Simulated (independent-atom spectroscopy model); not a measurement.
Calculated thin-foil intensities (RBEB ionisation, xraylib yields and rates) for an ideal detector. Only a fixed set of main lines is modelled (Kα, Kβ; from Sc Lℓ, Lη, Lα, Lβ1-4,6,15, Lγ1-3; from Gd Mα and Mβ, which are rough), and Siegbahn partners within 80 eV are merged at their weighted mean. Lines under 0.5 % are left out. Conditions: 120 keV beam, spectrum up to 20 keV.

Q: Which composition gives this spectrum?

```
energy (keV)  relative intensity
       0.525               100.0
       0.678                 4.7
       0.693                 1.2
       0.743                 2.2
       0.760                0.55
       0.776                53.5
       0.791                15.3
       0.851                29.3
       0.866                 3.0
       0.868                 8.1
       0.940                 1.6
       6.925                59.0
       7.472                28.6
       7.649                 8.0
       8.265                 3.9
```

In this model the signal per atom, relative to the largest, is 0.565 for the peak at 0.525, 1.00 for the peak at 6.925, 0.995 for the peak at 0.851.

A. CoNi₂O₄
B. CoNiO₃
C. Co₂NiO₆
D. Co₅NiO₁₂

A: C. Assignments: 0.525 O Kα1,2, 0.678 Co Lℓ, 0.693 Co Lη, 0.743 Ni Lℓ, 0.760 Ni Lη, 0.776 Co Lα1,2, 0.791 Co Lβ1, 0.851 Ni Lα1,2, 0.866 Co Lβ3,4, 0.868 Ni Lβ1, 0.940 Ni Lβ3,4, 6.925 Co Kα1,2, 7.472 Ni Kα1,2, 7.649 Co Kβ1,3, 8.265 Ni Kβ1,3. Intensity over signal per atom gives O 100.0/0.565 ≈ 180, Co 59.0/1.00 ≈ 59, Ni 29.3/0.995 ≈ 29, in the ratio 6 : 2 : 1.
